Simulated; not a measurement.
Task: Each is relaxed and computed with plane-wave PAW r²SCAN. Which is the only metal?
A. Cs3CoF6, run without spin polarisation (low-spin Co³⁺), Fm-3m (Cs on 8c, Cs on 4b, Co on 4a, F on 24e)
B. CsAs2Ir2, I4/mmm (Cs on 2a, As on 4e, Ir on 4d)
C. CsGeI3, R3m (Cs on 3a, Ge on 3a, I on 9b)
D. GaAs, wurtzite

Result: B, CsAs2Ir2, I4/mmm (Cs on 2a, As on 4e, Ir on 4d). CsAs2Ir2: metal; Cs3CoF6: gap 2.71 eV (for low-spin Co³⁺ without spin polarisation; Co³⁺ in CoF₆³⁻ is really high-spin, so this is not the gap of the magnetic ground state); GaAs: gap 0.97 eV (direct); CsGeI3: gap 1.10 eV (direct). Not the usual ambient phase: GaAs, wurtzite. Standing as an ambient phase not checked: CsAs2Ir2, I4/mmm (Cs on 2a, As on 4e, Ir on 4d); Cs3CoF6, Fm-3m (Cs on 8c, Cs on 4b, Co on 4a, F on 24e); CsGeI3, R3m (Cs on 3a, Ge on 3a, I on 9b). All cells were relaxed under the symmetry of their starts (and spin orders); stability against distortions was not tested throughout. Rows with no word on spin ran without spin polarisation. Spin–orbit coupling is left out wherever it is not named.

Potentials: the later of the program's two PAW sets.
